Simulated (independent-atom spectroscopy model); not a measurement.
Core-loss edges of GaP

Material: GaP, density 4.14 g/cm³ (nominal value). Simulated for a thin specimen: atoms × partial cross section (first Born approximation, Dirac-Hartree-Slater continuum), single scattering, no white lines or giant resonances. The tabulated P 2p energy lies about 5 eV above that of elemental phosphorus, near the values of phosphates. Listed are K, p, d and f edges from 35 to 3200 eV; where a pair is split by more than 0.35 of the window only the lower edge is given, and overlap of windows is ignored.

Input settings:

```yaml
task: "eels"
elements: ["Ga", "P"]
counts: [1, 1]
density: 4.14   # g/cm^3
beam_energy: 200   # keV
collection_angle: 20   # mrad
window: 50   # eV
```

Conditions: 200 keV beam, collection semi-angle 20 mrad, window 50 eV.

```
edge (eV)  assignment  relative intensity  cross section (b)
      100     Ga M2,3                22.3               9530
      135      P L2,3               100.0              42800
     1116       Ga L3                0.86                366
     2146         P K               0.075               32.2
```
